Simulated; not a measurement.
Settings compared: Pt4W3

Input:

```yaml
crystal:
  lattice:
    - [4.58272, 0.0, 0.0]
    - [0.0, 4.58272, 0.0]
    - [0.0, 0.0, 4.58272]
  atoms:
    - { symbol: Pt, position: [0.5, 0.5, 0.5] }
    - { symbol: Pt, position: [0.5, 0.0, 0.0] }
    - { symbol: Pt, position: [0.0, 0.5, 0.0] }
    - { symbol: Pt, position: [0.0, 0.0, 0.5] }
    - { symbol: W, position: [0.5, 0.5, 0.0] }
    - { symbol: W, position: [0.0, 0.5, 0.5] }
    - { symbol: W, position: [0.5, 0.0, 0.5] }
  symmetry: { tolerance: 0.0003 }
kpoints:
  mp_grid: { grid: [4, 4, 4], shift: [0, 0, 0] }
magnetization:
  spin_polarized: false
scf:
  occupations: { method: fermi_dirac }
hamiltonian:
  pseudopotentials: { kind: paw }
  xc: pbe
basis:
  ecutwfc: 420
output:
  forces: true
  stress: true
  eigenvalues: true
```

Run with:

```bash
dft run input.yaml --threads 1 --pin off --max-ram 2560MiB --backend cpu --events-out ev --progress --plain --runs-dir out
```

Origin of the cell: a known structure type with other elements, at an estimated volume, so it need not be a known compound.

The smearing width isn't typed, so it takes its default of 0.1 eV.

Output of this run (shortened):

```
SCF iter   1: F=—  HF=-81225.451658 eV  Δρ=1.53e-2  dr2=1.02e-1
SCF iter   2: F=—  HF=-81225.431636 eV  Δρ=8.67e-3  dr2=4.42e-2  defer=1
SCF iter   3: F=—  HF=-81225.416945 eV  Δρ=1.05e-3  dr2=2.63e-3  defer=1
SCF iter   4: F=—  HF=-81225.416163 eV  Δρ=3.42e-4  dr2=3.18e-4  defer=1
SCF iter   5: F=—  HF=-81225.416104 eV  Δρ=1.45e-4  dr2=2.36e-5  defer=1
SCF iter   6: F=—  HF=-81225.415983 eV  Δρ=3.98e-5  dr2=1.86e-6  defer=1
SCF iter   7: F=—  HF=-81225.415985 eV  Δρ=1.03e-5  dr2=1.15e-7  defer=1
SCF iter   8: F=-81225.415985 eV  HF=-81225.415985 eV  Δρ=2.14e-6  dr2=2.78e-9
SCF 1 converged in 8 iterations: F = -81225.415985 eV  dr2 = 2.78e-9
SCF converged after 8 iterations
Free energy (F): -81225.415985 eV
Harris-Foulkes:  -81225.415985 eV  (|F-HF|=1.80e-9)
Internal energy: -81225.244963 eV  (E = F + TS)
E sigma→0 (E₀):  -81225.330474 eV
Entropy (-TS):   -0.171022 eV (-24.432 meV/atom)
Fermi energy:    27.004304 eV
--- Per-component energies (eV) ---
  E_band       = -494.134382
  E_kinetic    = 4022.701118
  E_local      = -8279.257440  (includes V_loc(G=0)·N_el)
  E_nonlocal   = 820.831477
  E_hartree    = 3238.732445
  E_xc         = -1883.125037
  E_vxc        = -1974.557163  (∫ρ·V_xc dr)
  E_paw        = -63523.820381  (= ΣΔE_a)
  E_vpaw       = -1561.317496  (= ΣTr[D̂ρ^β])
  E_aug_tail   = 0.000610  (compensation charges beyond the density's cutoff)
  E_ewald      = -15621.307755
  E_smearing   = -0.171022  (= −TS)
  Σ components = -81225.415985   (vs F -81225.415985, Δ=0.00e0)
--- Forces (eV/Å), atoms counted from 1 ---
  atom   1  Pt     0.000000    -0.000000    -0.000000
  atom   2  Pt     0.000000    -0.000000     0.000000
  atom   3  Pt     0.000000     0.000000     0.000000
  atom   4  Pt     0.000000     0.000000    -0.000000
  atom   5  W      0.000000    -0.000000     0.000000
  atom   6  W      0.000000    -0.000000    -0.000000
  atom   7  W      0.000000    -0.000000     0.000000
  max |Σ_I F_I| component: 0.0 eV/Å
--- Stress (GPa, compression-positive) ---
      156.493011       0.000000       0.000000
        0.000000     156.493011       0.000000
        0.000000       0.000000     156.493011
  P = ⅓ Tr σ = 156.4930 GPa (1564.930 kbar)
```

The same input was run again with these changes:

1. `hamiltonian.hubbard` default → { sites: [{ species: Pt, l: d, u_eff: 2.0 }], double_counting: fll }; `scf.occupations.width` default → 0.005; `scf.eigensolver.kind` default → davidson; `basis.precision` default → f64
2. `scf.occupations.method` fermi_dirac → cold; `scf.occupations.width` default → 0.2
3. `magnetization` { spin_polarized: false } → { spin_polarized: true } (starts: random); typed moments: Pt1 -1, Pt2 -2, Pt3 1, Pt4 -0.5, W5 2, W6 0.5, W7 1
4. `accuracy` default → 2.5; `scf.max_iter` default → 50

```tsv
run	end	SCF iterations	P (GPa)	max force component (eV/Å)	moment (μB)	ΔE(σ→0) (meV/atom)
base	converged	8	156.49	0.000	–	0
1	converged	9	158.01	0.000	–	–
2	converged	7	156.31	0.000	–	1.27
3	converged	11	156.49	0.000	0.00	0.00
4	input refused	0	–	–	–	–
```

Energies are compared only where functional, datasets, charge and starting cell are the same.


Caveats of the base run: no moments, though an odd count or open d shells may carry them; no spin-orbit coupling, though heavy elements are present; the given cell is far from equilibrium, with atoms too close or a volume far off; the k mesh is coarse if the cell is a metal.

Run 2: wide smearing.
Run 3: a starting moment was lost.

The base run ran for 2.1 s on 1 thread of Intel(R) Xeon(R) 6975P-C (Granite Rapids) (shared host), peak memory 0.41 GiB, from the program's own first density.
